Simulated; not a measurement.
A run. Input:

Input:
```yaml
crystal:
  lattice:
    - [2.8657895606, 0.0, 0.0]
    - [0.0, 2.8657895606, 0.0]
    - [0.0, 0.0, 2.8657895606]
  atoms:  # started spin-polarised (site moments not shown); the run ended antiferromagnetic
    - { symbol: Cr, position: [0.0, 0.0, 0.0] }
    - { symbol: Cr, position: [0.5, 0.5, 0.5] }
kpoints:
  mp_grid: { grid: [14, 14, 14] }
  band_path:
    path:
      - [[0.0, 0.0, 0.0], [0.0, 0.5, 0.0], [0.5, 0.5, 0.0], [0.0, 0.0, 0.0], [0.5, 0.5, 0.5], [0.0, 0.5, 0.0]]  # Γ-X-M-Γ-R-X
      - [[0.5, 0.5, 0.5], [0.5, 0.5, 0.0]]  # R-M
    npoints: 18
basis: { xc_grid: 2 }
hamiltonian:
  xc: pbe
  pseudopotentials: { kind: paw }
magnetization: { spin_polarized: true }
scf:
  n_extra_bands: 10
  convergence: { dr2_threshold: 0.0000000001 }
  occupations: { method: gaussian, width: 0.1 }
checkpoint: { write: metal.run }
output:
  forces: true
  stress: true
  eigenvalues: true
  cutoff_correction: 700 eV
  dos:
    e_range: [-15.0, 12.0]
    de: 0.05
    nscf_kmesh: { grid: [22, 22, 22] }
    projected: { site_lists: { cell: [Cr] } }
```

Output (shortened):

```
Pseudopotential: Cr, paw, valence charge 14
Functional definition: PBE
Crystal: 2 atoms, lattice volume = 23.536 Å³
Basis set: ecut = 420 eV, 461 PW (Γ), exchange–correlation on 40×40×40 points (8 copies of the dense FFT grid, shifted against one another)
Bands: 24, of which v1, the nominal top of the filled ones, is band 14 counted from 1 (13 counted from 0)
Symmetry: 48 space group operations
Space group: Pm-3m (ITA 221), of the structure as read, at distance tolerance 2.9e-5 Å
k-points: 120 of 2744
Starting magnetic order: antiferromagnet; a translation exchanges its spin sublattices: spin-degenerate at every k-point
spin-down is spin-up translated by (0.5, 0.5, 0.5) …
SCF iter   1: F=—  HF=-6760.665340 eV  |F-HF|=—  |Δ(HF+E_count)|=         —  Δρ=1.43e-1 (↑1.43e-1 ↓1.43e-1)  dr2=1.16e1  dr2_m=1.18e0  M=0.000 μB ∫|m|=0.378 μB  β_m=0.30  ethr=3.10e-3  ⟨swp⟩=4.6  Hψ=10013  notcnv=0  defer=21
Mixer restart at iter 1: flushing history
preconditioner: auto → none
SCF iter   2: F=—  HF=-6756.819974 eV  |F-HF|=—  |Δ(HF+E_count)|=    3.85e0  Δρ=7.82e-2 (↑7.82e-2 ↓7.82e-2)  dr2=3.56e0  dr2_m=3.79e-1  M=0.000 μB ∫|m|=0.569 μB  β_m=0.46  ethr=3.10e-3  ⟨swp⟩=2.0  Hψ=6021  notcnv=0  defer=464
SCF iter   3: F=—  HF=-6755.469536 eV  |F-HF|=—  |Δ(HF+E_count)|=    1.35e0  Δρ=2.45e-2 (↑2.45e-2 ↓2.45e-2)  dr2=5.35e-2  dr2_m=8.82e-2  M=0.000 μB ∫|m|=1.264 μB  β_m=0.59  ethr=3.10e-3  ⟨swp⟩=2.4  Hψ=5267  notcnv=0  defer=472
SCF iter   4: F=—  HF=-6755.499132 eV  |F-HF|=—  |Δ(HF+E_count)|=   2.96e-2  Δρ=2.36e-2 (↑2.36e-2 ↓2.36e-2)  dr2=3.34e-2  dr2_m=1.04e-1  M=0.000 μB ∫|m|=1.634 μB  β_m=0.79  ethr=1.91e-4  ⟨swp⟩=3.0  Hψ=6140  notcnv=0  defer=495
SCF iter   5: F=—  HF=-6755.503105 eV  |F-HF|=—  |Δ(HF+E_count)|=   3.97e-3  Δρ=1.07e-2 (↑1.07e-2 ↓1.07e-2)  dr2=1.80e-3  dr2_m=2.40e-2  M=0.000 μB ∫|m|=1.926 μB  β_m=0.90  ethr=1.19e-4  ⟨swp⟩=2.1  Hψ=4687  notcnv=0  defer=495
SCF iter   6: F=—  HF=-6755.500861 eV  |F-HF|=—  |Δ(HF+E_count)|=   2.24e-3  Δρ=1.59e-3 (↑1.59e-3 ↓1.59e-3)  dr2=1.10e-3  dr2_m=1.94e-4  M=0.000 μB ∫|m|=2.085 μB  β_m=0.95  ethr=6.42e-6  ⟨swp⟩=2.0  Hψ=5331  notcnv=0  defer=496
SCF iter   7: F=—  HF=-6755.500810 eV  |F-HF|=—  |Δ(HF+E_count)|=   5.09e-5  Δρ=1.04e-3 (↑1.04e-3 ↓1.04e-3)  dr2=2.56e-5  dr2_m=2.26e-4  M=0.000 μB ∫|m|=2.142 μB  β_m=0.97  ethr=3.94e-6  ⟨swp⟩=2.1  Hψ=3559  notcnv=0  defer=496
SCF iter   8: F=—  HF=-6755.500775 eV  |F-HF|=—  |Δ(HF+E_count)|=   3.53e-5  Δρ=8.99e-5 (↑8.99e-5 ↓8.99e-5)  dr2=3.53e-7  dr2_m=1.60e-6  M=0.000 μB ∫|m|=2.161 μB  β_m=0.98  ethr=9.15e-8  ⟨swp⟩=2.0  Hψ=3936  notcnv=0  defer=496
SCF iter  11: F=-6755.500764 eV  HF=-6755.500764 eV  |F-HF|=1.82e-12  |Δ(HF+E_count)|=  3.37e-11  Δρ=1.85e-7 (↑1.85e-7 ↓1.85e-7)  dr2=5.96e-12  dr2_m=5.57e-12  M=0.000 μB ∫|m|=2.157 μB  ethr=1.00e-12  ⟨swp⟩=5.6  Hψ=12215  notcnv=0
SCF 1 converged in 11 iterations: F = -6755.500764 eV  dr2 = 5.96e-12
NSCF: frozen V_eff on 110 k-points
spin-down is spin-up translated by (0.5, 0.5, 0.5) …
NSCF: frozen V_eff on 364 k-points
spin-down is spin-up translated by (0.5, 0.5, 0.5) …
SCF converged after 11 iterations
Magnetization: 0.0000 μB (14.0000 up, 14.0000 down)
Absolute magnetization: 2.1574 μB (∫|ρ↑−ρ↓|, with the PAW one-centre terms)
Spin contamination: 0.4479 ħ² per cell (⟨S²⟩ above its minimum at these occupations)
Per-site moments (μB) at R_I (Å): [(-1.0063062076906026, 1.0237617065691857), (1.0063062076906026, 1.0237617065691857)]
Free energy (F): -6755.500764 eV
Harris-Foulkes:  -6755.500764 eV  (|F-HF|=1.82e-12)
Internal energy: -6755.498044 eV  (E = F + TS)
E sigma→0 (E₀):  -6755.499404 eV
Entropy (-TS):   -0.002720 eV (-1.360 meV/atom)
Estimated correction to a cutoff of 700 eV: -0.006605 eV
Fermi energy:    18.988498 eV
--- Per-component energies (eV) ---
  E_band       = -298.400154
  E_kinetic    = 686.312910
  E_local      = -2384.166439  (includes V_loc(G=0)·N_el)
  E_nonlocal   = 157.459579
  E_hartree    = 1039.195641
  E_xc         = -280.259620
  E_vxc        = -357.569097  (∫ρ·V_xc dr)
  E_paw        = -2389.995499  (= ΣΔE_a)
  E_vpaw       = -478.828916  (= ΣTr[D̂ρ^β])
  E_aug_tail   = 0.000687  (compensation charges beyond the density's cutoff)
  E_ewald      = -3584.045302
  E_smearing   = -0.002720  (= −TS)
  E_closure    =  0.000000  (closes the sum)
  Σ components = -6755.500764   (vs F -6755.500764, Δ=0.00e0)
  [band-id]    e_kinetic+e_local+e_nonlocal+2·e_hartree+e_vxc+e_vpaw+e_augmentation_tail = -298.399994   (vs E_band -298.400154, Δ=1.60e-4)
--- Forces (eV/Å), atoms counted from 1 ---
  atom   1  Cr     0.00000000     0.00000000     0.00000000
  atom   2  Cr     0.00000000     0.00000000     0.00000000
  max |Σ_I F_I| component: 0.0 eV/Å
--- Stress (GPa, compression-positive) ---
        0.001599       0.000000       0.000000
        0.000000       0.001599       0.000000
        0.000000       0.000000       0.001599
  P = ⅓ Tr σ = 0.0016 GPa (0.016 kbar)
--- Band table (eV; the first three rows and the last of 240) ---
  k-point 0 ↑: bands = ["-53.1555", "-52.0239", "-24.4800", "-24.4800", "-24.4800", "-23.2549", "-23.2549", "-23.2549", "11.2016", "14.8309", "14.8309", "18.1302", "18.1302", "18.1302", "20.2619", "20.2619", "21.6190", "21.6190", "21.6190", "29.4440", …
  k-point 1 ↑: bands = ["-53.1536", "-52.0244", "-24.4842", "-24.4759", "-24.4759", "-23.2669", "-23.2581", "-23.2581", "11.3122", "14.8878", "14.8930", "18.1225", "18.1225", "18.1655", "20.1845", "20.2914", "21.4739", "21.4739", "21.5753", "28.8969", …
  k-point 2 ↑: bands = ["-53.1484", "-52.0258", "-24.4958", "-24.4643", "-24.4643", "-23.3006", "-23.2672", "-23.2672", "11.6376", "15.0568", "15.0650", "18.1046", "18.1046", "18.2696", "19.9579", "20.3761", "21.0960", "21.0960", "21.4478", "27.6204", …
  k-point 119 ↓: bands = ["-53.0868", "-52.0027", "-24.5302", "-24.5302", "-24.5302", "-23.4686", "-23.4686", "-23.4686", "16.4444", "16.4444", "16.4444", "17.1147", "17.1147", "17.1147", "20.2025", "20.2025", "21.0701", "21.0701", "29.0388", "29.0388", …
```

Cost: about 18 core-seconds (a rough figure) on shared cores.

Space group Im-3m (bcc (W type)). The cell was relaxed with PBE under the symmetry of its start, as lowered by the spin order. Spin order of the final state: antiferromagnetic, chosen from 4 collinear starts compared on coarse meshes (ties went to the first, and starts can fall back to one state), not a proven ground state. Textbook magnetic order: a spin-density-wave antiferromagnet. Point labels and valley counts follow the cell and symmetry of the run, lower than the named group.

Potentials: the later of the program's two PAW sets.

The program is a plane-wave DFT code.
